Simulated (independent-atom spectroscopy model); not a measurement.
## X-ray reflectivity of ZrN / La / GaAs / SrTiO₃

Calculated: specular X-ray reflectivity by Parratt recursion with Névot-Croce roughness and Henke factors; no beam divergence or background; θ is the grazing angle of incidence, not 2θ. Photon energy 8047.8 eV; layers from the top.

| layer | density (g/cm³) | thickness (nm) | roughness of its top (nm) |
| --- | --- | --- | --- |
| ZrN | 6.32 | 21.5 | 0.87 |
| La | 5.47 | 20.1 | 1 |
| GaAs | 5.19 | 17.5 | 0.72 |
| SrTiO₃ | 5.12 | substrate | 0.36 |

| θ (°) | log₁₀ R |
| --- | --- |
| 0.07 | -0.01 |
| 0.09 | -0.01 |
| 0.11 | -0.02 |
| 0.13 | -0.02 |
| 0.15 | -0.02 |
| 0.17 | -0.03 |
| 0.19 | -0.03 |
| 0.21 | -0.03 |
| 0.23 | -0.04 |
| 0.25 | -0.05 |
| 0.27 | -0.06 |
| 0.29 | -0.07 |
| 0.31 | -0.10 |
| 0.33 | -0.16 |
| 0.35 | -0.31 |
| 0.37 | -0.64 |
| 0.39 | -1.13 |
| 0.41 | -1.29 |
| 0.43 | -1.15 |
| 0.45 | -1.21 |
| 0.47 | -1.45 |
| 0.49 | -1.66 |
| 0.51 | -1.88 |
| 0.53 | -2.09 |
| 0.55 | -2.11 |
| 0.57 | -2.05 |
| 0.59 | -1.98 |
| 0.61 | -2.01 |
| 0.63 | -2.21 |
| 0.65 | -2.49 |
| 0.67 | -2.59 |
| 0.69 | -2.67 |
| 0.71 | -2.82 |
| 0.73 | -2.82 |
| 0.75 | -2.72 |
| 0.77 | -2.70 |
| 0.79 | -2.73 |
| 0.81 | -2.84 |
| 0.83 | -3.09 |
| 0.85 | -3.35 |
| 0.87 | -3.32 |
| 0.89 | -3.31 |
| 0.91 | -3.46 |
| 0.93 | -3.47 |
| 0.95 | -3.34 |
| 0.97 | -3.33 |
| 0.99 | -3.43 |
| 1.01 | -3.58 |
| 1.03 | -3.78 |
| 1.05 | -4.03 |

The reflectivity stays below one half from 0.35° on. Away from its ends the grid shows 5 minima deeper than 0.02 in log₁₀ R, and log₁₀ R is -4.0 at 1.05°. Above the critical angle this step would barely resolve the fastest fringes.
